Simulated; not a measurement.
An input:

Input:
```yaml
crystal:
  lattice:
    - [1.3352369245, 0.7708993978, 4.3610416533]
    - [-1.3352369245, 0.7708993978, 4.3610416533]
    - [0.0, -1.5417987955, 4.3610416533]
  atoms:
    - { symbol: Ru, position: [0.5, 0.5, 0.5] }
    - { symbol: Ir, position: [0.0, 0.0, 0.0] }
kpoints:
  mp_grid: { grid: [18, 18, 18] }
basis: { xc_grid: 2 }
hamiltonian:
  xc: lda
  pseudopotentials: { kind: paw }
scf:
  occupations: { method: gaussian, width: 0.1 }
relax:
  f_tol: 0.002
  max_steps: 60
  cell: { stress_tol: 0.015 }
output: { eigenvalues: true }
```

**Question.** How many symmetry operations and irreducible k-points will the run report?

**Answer.** 12 operations, 580 of 5832 k-points.

**Question.** With a cutoff of 420 eV, how many plane waves at Γ?

**Answer.** 525.

It took around 80 core-seconds (rough) on shared server cores.

Space group R-3m. The first step of the workflow began from a Materials Project structure, measured or hypothetical; the Crystallography Open Database copy checked does not list it. With Ru and Ir taken as one species the cell has the higher symmetry Fm-3m, so it may be an ordered model of a mixed-site phase. Its standing as an ambient phase is unchecked. Symmetry was held in the LDA relaxation; its stability against distortions is not shown here. No spin polarisation was allowed. Scalar-relativistic: spin–orbit coupling is off unless named, which matters more the heavier the elements.

Potentials: the later of the program's two PAW sets.

The program is a plane-wave DFT code.
